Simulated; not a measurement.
## MgMg2Sb2 in 7 trial structures

MgMg2Sb2 was placed in 7 structures, borrowed from other compounds or built from prototypes, and relaxed with PBEsol and then r2SCAN+rVV10, symmetry kept. Energies are static, from a final single point; gaps are the least over its mesh and special points. Computed values alone, no measurements; non-magnetic cells, some hypothetical.

```csv
start,ends in,volume (Å³/atom),"energy, r2SCAN+rVV10 (meV/atom)","gap, r2SCAN+rVV10 (eV)",shaken (PBEsol)
Cu3Pd2 type (No. 123),P4/mmm,23.61,340,metal,not tested
Ca3N2 type (No. 167),R-3c,27.19,46,0.30,not tested
B3Ru2 type (No. 194),P6_3/mmc,27.23,139,metal,not tested
Sn3Pt2 type (No. 194),P6_3/mmc,26.86,102,0.19,not tested
CaAl2Si2 type,P-3m1,25.91,0,0.56,returns (10 atoms)
Y3Ru2 type (No. 176),P6_3/m,25.77,267,metal,not tested
V3B2 type (No. 127),P4/mbm,24.50,298,metal,not tested
```
Energies count from the lowest cell; the last column tells what a randomly displaced small cell does when relaxed without symmetry, which tests only the distortions that fit it.

Of the symmetric cells the lowest is the one started from CaAl2Si2 type, which ends in P-3m1 (No. 164), 46 meV an atom below the next (Ca3N2 type (No. 167)). Other structures, not tried here, could lie lower.

The cells in order of energy (the first three):
- CaAl2Si2 type: P-3m1, 25.91 Å³ an atom. Around Mg lie 6 Sb at 3.10 Å; around Mg lie 4 Sb at 2.81–2.92 Å; around Sb lie 7 Mg at 2.81–3.10 Å.
- Ca3N2 type (No. 167): R-3c, 27.19 Å³ an atom. Around Mg lie 4 Sb at 2.83–2.94 Å; around Sb lie 6 Mg at 2.83–2.94 Å.
- Sn3Pt2 type (No. 194): P6_3/mmc, 26.86 Å³ an atom. Around Mg lie 4 Sb at 2.80–2.95 Å; around Mg lie 6 Sb at 3.18 Å; around Sb lie 7 Mg at 2.80–3.18 Å.

The lowest symmetric cell:
```yaml
crystal:
  lattice:
    - [4.55492, 0.00000, 0.00000]
    - [-2.27746, 3.94467, 0.00000]
    - [0.00000, 0.00000, 7.21134]
  atoms:
    - { symbol: Mg, position: [0.00000, 0.00000, 0.00000] }
    - { symbol: Mg, position: [0.33333, 0.66667, 0.63344] }
    - { symbol: Mg, position: [0.66667, 0.33333, 0.36656] }
    - { symbol: Sb, position: [0.33333, 0.66667, 0.22788] }
    - { symbol: Sb, position: [0.66667, 0.33333, 0.77212] }
```

Spin-orbit coupling is left out, which matters wherever the heavy atoms make up the band edges.

Wall-clock times with 5 to 10 atoms in the input: r2SCAN+rVV10 single point (7 runs), 20 to 76 s each; r2SCAN+rVV10 relaxation (7 runs), 41 s to 2.6 min each; PBEsol relaxation (8 runs), 16 s to 2.6 min each. They ran on 2 to 4 threads of various Arm Neoverse and Intel Xeon processors. Launch command of the longest: `dft run input.yaml --threads 4 --pin off --max-ram 4608MiB --backend cpu --events-out ev --progress --plain --runs-dir out`. This isn't a like-for-like benchmark. The hosts were shared, so the times are rough. The program was a development build.
